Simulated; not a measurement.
Given:

GaSe (beta-GaS type, space group P6_3/mmc)

```
GaSe
1.0
    3.75297     0.00000     0.00000
   -1.87649     3.25017     0.00000
    0.00000     0.00000    16.11763
Ga Se
4 4
Direct
  0.33333   0.66667   0.17456
  0.66667   0.33333   0.67456
  0.66667   0.33333   0.82544
  0.33333   0.66667   0.32544
  0.33333   0.66667   0.60266
  0.66667   0.33333   0.10266
  0.66667   0.33333   0.39734
  0.33333   0.66667   0.89734
```

The volume is varied about the relaxed value V₀ at fixed cell shape. The atoms relax within the cell's symmetry.

Method: r2SCAN+rVV10 (plane waves to 500 eV, PAW, scalar-relativistic). k mesh 10×10×2 (Γ-centred), Fermi-Dirac smearing 0.05 eV. Energies are smeared free energies. Compression counts positive. With the shape held, the modulus is that of even scaling; a crystal free to change shape is softer. GaSe was relaxed with its symmetry unable to fall. The PAW data are the program's earlier set. ΔE is measured from the relaxed starting cell.

The scan covers V/V₀ from 0.900 to 1.100 in 9 points.

What is the fitted pressure derivative B₀′?

5.1.

What bulk modulus at fixed cell shape B₀ follows from a third-order Birch-Murnaghan fit?

37.2 GPa.

(Under strain, the slope of the energy per volume gives the stress and its curvature an elastic modulus.)
